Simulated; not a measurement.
According to PBE in a plane-wave PAW code, SnSe in the orthorhombic phase (Cmcm; Sn on 4c, Se on 4c) relaxes to a = 3.971 Å, b = 11.823 Å, c = 6.151 Å. Against the elements it lies at -0.37 eV/atom, with no fitted shifts.

It is gapped at this level: 0.82 eV (indirect). The electron mass is 0.34, 0.37, 1.5 mₑ (principal values). The hole mass is 0.44, 0.62, 1.6 mₑ (principal values).

This is a known high-temperature phase of the composition, computed here at zero pressure and temperature. Symmetry was held in the PBE relaxation; its stability against distortions is not shown here. A crystal of weakly bound layers computed without a dispersion correction: the cell and the soft elastic constants depend strongly on that. The references are the lowest solids computed at this level, not always the standard phases. Spin–orbit coupling is left out wherever it is not named.

Potentials: the later of the program's two PAW sets.
